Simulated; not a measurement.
An input:

Input:
```yaml
crystal:
  lattice:
    - [0.0, 2.6300743993, 2.6300743993]
    - [2.6300743993, 0.0, 2.6300743993]
    - [2.6300743993, 2.6300743993, 0.0]
  atoms:
    - { symbol: Pt, position: [0.0, 0.0, 0.0] }
    - { symbol: W, position: [0.5, 0.5, 0.5] }
kpoints:
  mp_grid: { grid: [13, 13, 13] }
  band_path:
    path:
      - [[0.0, 0.0, 0.0], [0.5, 0.0, 0.5], [0.625, 0.25, 0.625]]  # Γ-X-U
      - [[0.375, 0.375, 0.75], [0.0, 0.0, 0.0], [0.5, 0.5, 0.5], [0.5, 0.25, 0.75], [0.5, 0.0, 0.5]]  # K-Γ-L-W-X
    npoints: 18
basis: { xc_grid: 2 }
hamiltonian:
  xc: pbe
  pseudopotentials: { paw: { folder: ./paw }, kind: paw }
scf:
  n_extra_bands: 8
  convergence: { dr2_threshold: 0.0000000001 }
  occupations: { method: gaussian, width: 0.1 }
checkpoint: { write: metal.run }
output:
  forces: true
  stress: true
  eigenvalues: true
  cutoff_correction: 700 eV
  dos:
    e_range: [-15.0, 12.0]
    de: 0.05
    nscf_kmesh: { grid: [20, 20, 20] }
    projected: { site_lists: { cell: [Pt, W] } }
```

Question: How many symmetry operations and irreducible k-points will the run report?

Answer: 48 operations, 84 of 2197 k-points.

Question: With a cutoff of 420 eV, how many plane waves at Γ?

Answer: 725.

It took roughly 20 core-seconds on shared server cores.

Space group Fm-3m (rock salt). The start of the workflow was typed in or built on a structure type; neither database checked (COD, Materials Project) lists it. Its standing as an ambient phase is unchecked. Symmetry was held in the PBE relaxation; whether a distortion lowers the energy is not shown. The run is not spin-polarised. The volume moved by 18 % from the start of the relaxation. Its formation energy is positive at this level, so the cell may be metastable or incomplete. Spin–orbit coupling is left out wherever it is not named.

Potentials: the earlier of the program's two PAW sets.

The program is a plane-wave DFT code.
